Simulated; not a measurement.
Values for one crystal, relaxed and computed with PBEsol in a plane-wave PAW code; other levels are named.

```yaml
volume_per_atom: 8.20 Å³
electronic_character: metallic (no gap)
Poisson's ratio: 0.17
Elastic constants (relaxed ions, GPa): C11 = 429, C12 = 173, C44 = 323
Young's modulus: 520 GPa
highest_zone_centre_frequency: 420 cm⁻¹
mechanical_stability: stable (all eigenvalues of C positive)
```

Question: Which compound is it?
A) SiGe, NiAs type
B) SiC, rock salt
C) ReC, CsCl type
D) TiC, rock salt

Answer: B, SiC, rock salt

Space group Fm-3m (rock salt). This is a known high-pressure phase of the composition, computed here at zero pressure and temperature. The PBEsol relaxation kept the symmetry of its start; of distortions, only those at the zone centre were tested. Its formation energy is positive at this level, so the cell may be metastable or incomplete. As this level gives no gap, shear constants depend on the k-mesh and smearing (Fermi–Dirac, 0.1 eV here). As this level gives no gap, phonon frequencies hold no LO–TO term and depend on the k-mesh and smearing (Fermi–Dirac, 0.1 eV here). On the denser mesh and wider smearing of the elastic run this cell carries a stress of 0.3 GPa.

Potentials: the earlier of the program's two PAW sets. The files were generated under PBE; for other functionals the program regenerates the frozen cores, and for LDA and PBEsol the local potential too.
